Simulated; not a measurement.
RaS, relaxed from a CuPt-type start to space group Fm-3m (read at 0.02 Å)

Method: PBE, scalar-relativistic; no spin polarisation; PAW, 600 eV, 6×6×6 k-mesh, Gaussian smearing of 0.05 eV. The datasets are the program's generated set soft_2.

```
Ra S
1.0
     2.34121    1.35170    3.83013
    -2.34121    1.35170    3.83013
     0.00000   -2.70339    3.83013
Ra S
1 1
Direct
  0.50000 0.50000 0.50000
  0.00000 0.00000 0.00000
```

This is a trial structure: the heavier alkaline earths' oxides and chalcogenides take the rock-salt structure.

Elastic constants come from the stress of slightly strained cells with relaxed atoms, in GPa, Voigt order xx, yy, zz, yz, xz, xy in the Cartesian frame of the vectors above. The crystal is cubic, but these axes aren't its cube axes, so the tensor shows more than three constants.

```
65.6 21.8 27.5 -8.1  0.0  0.0
21.8 65.6 27.5  8.1  0.0  0.0
27.5 27.5 60.2  0.0  0.0  0.0
-8.1  8.1  0.0 27.6  0.0  0.0
 0.0  0.0  0.0  0.0 27.6 -8.1
 0.0  0.0  0.0  0.0 -8.1 21.9
```

Problem. Work out the Voigt, Reuss and Hill moduli.

Solution. Voigt: K = (C11 + C22 + C33 + 2(C12 + C13 + C23))/9 = 38 GPa, G = (C11 + C22 + C33 − C12 − C13 − C23 + 3(C44 + C55 + C66))/15 = 23 GPa. Reuss, from the compliances S = C⁻¹: K = 38 GPa, G = 20 GPa. Hill means: K = 38 GPa, G = 22 GPa.

Problem. And Young's modulus, Poisson's ratio, Pugh's ratio and the anisotropy?

Solution. E = 9KG/(3K + G) = 55 GPa, ν = (3K − 2G)/(6K + 2G) = 0.26, K/G = 1.76 (over the 1.75 that Pugh's rule, made for metals, takes as the line between brittle and ductile), universal anisotropy index 5G_V/G_R + K_V/K_R − 6 = 0.65. The eigenvalues of C are 16.2, 22, 33, 33, 50, 115 GPa, all positive.

Problem. What sound velocities and Debye temperature follow for a polycrystal?

Solution. With a density of 5.892 g/cm³ (mean mass 129.0 u, 36.36 Å³/atom), K = 38.4 and G = 21.71 GPa from the unrounded constants, v_l = √((K + 4G/3)/ρ) = 3380 m/s and v_t = √(G/ρ) = 1920 m/s. The mean [(1/v_l³ + 2/v_t³)/3]^(−1/3) is 2130 m/s, and θ_D = (ħ/k_B)(6π²/V)^(1/3) v_m ≈ 190 K, with V the volume an atom. This is the low-temperature, elastic estimate.

The equation of state, an independent route, gives B0 = 38 GPa, against 38 GPa here.

Cost: 32 s on 2 threads of AMD EPYC 7R43 64-Core Processor (Zen 3), with other jobs on the host, peak memory 0.63 GiB.

These numbers lack spin–orbit coupling.
